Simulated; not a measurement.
La₂O₃ (the hexagonal A-type, P-3m1) at seven volumes, the unnamed program at the PBE level (PAW), shape and atoms relaxed at each. One row is withheld.

```csv
V (Å³/atom),P (GPa),gap on the k-mesh (eV)
15.143,12.18,3.93
15.642,7.55,3.91
16.141,3.54,3.88
16.640,0.01,3.86
17.139,-3.05,3.84
17.639,?,?
18.138,-7.93,3.73
```

Question: Fit the shown pressures and predict the withheld one.

Answer: P = (3/2)B₀(x^(7/2) − x^(5/2))[1 + (3/4)(B′ − 4)(x − 1)] with x = (V₀/V)^(2/3). Least squares on the six rows gives V₀ = 16.643 Å³/atom, B₀ = 108 GPa, B′ = 3.71. At V = 17.639, x = 0.9620 and P = -5.63 GPa. The run itself gave -5.66 GPa.

Question: Do the same for the gap.

Answer: A parabola in y = ln(V/V₀) gives E_g = 3.86 + (-1.1)y + (-4)y² eV; at y = 0.0581 that is 3.78 eV. The run gave 3.80 eV.

Symmetry was held in the PBE relaxation; phonons on a q-mesh show no instability. Spin–orbit coupling is left out wherever it is not named.

Potentials: the later of the program's two PAW sets.
